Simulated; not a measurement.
BaF2 (fluorite, space group No. 225) at seven volumes, the unnamed program at the LDA level (PAW), scaled uniformly. One row is withheld.

```json
[
 {"V (Å³/atom)": "16.747", "P (GPa)": "8.50", "gap on the k-mesh (eV)": "7.14"},
 {"V (Å³/atom)": "17.299", "P (GPa)": "5.16", "gap on the k-mesh (eV)": "7.01"},
 {"V (Å³/atom)": "17.851", "P (GPa)": "2.36", "gap on the k-mesh (eV)": "6.89"},
 {"V (Å³/atom)": "18.403", "P (GPa)": "0.00", "gap on the k-mesh (eV)": "6.77"},
 {"V (Å³/atom)": "18.955", "P (GPa)": "-1.98", "gap on the k-mesh (eV)": "6.65"},
 {"V (Å³/atom)": "19.507", "P (GPa)": "-3.65", "gap on the k-mesh (eV)": "6.53"},
 {"V (Å³/atom)": "20.059", "P (GPa)": "?", "gap on the k-mesh (eV)": "?"}
]
```

Task: Fit the shown pressures and predict the withheld one.

Result: P = (3/2)B₀(x^(7/2) − x^(5/2))[1 + (3/4)(B′ − 4)(x − 1)] with x = (V₀/V)^(2/3). Least squares on the six rows gives V₀ = 18.403 Å³/atom, B₀ = 72.0 GPa, B′ = 4.76. At V = 20.059, x = 0.9442 and P = -5.06 GPa. The run itself gave -5.04 GPa.

Task: Do the same for the gap.

Result: A parabola in y = ln(V/V₀) gives E_g = 6.77 + (-4.0)y + (-1)y² eV; at y = 0.0862 that is 6.42 eV. The run gave 6.41 eV.

Space group Fm-3m (fluorite). The LDA relaxation kept the symmetry of its start. Spin–orbit coupling is left out wherever it is not named.

Potentials: the later of the program's two PAW sets.
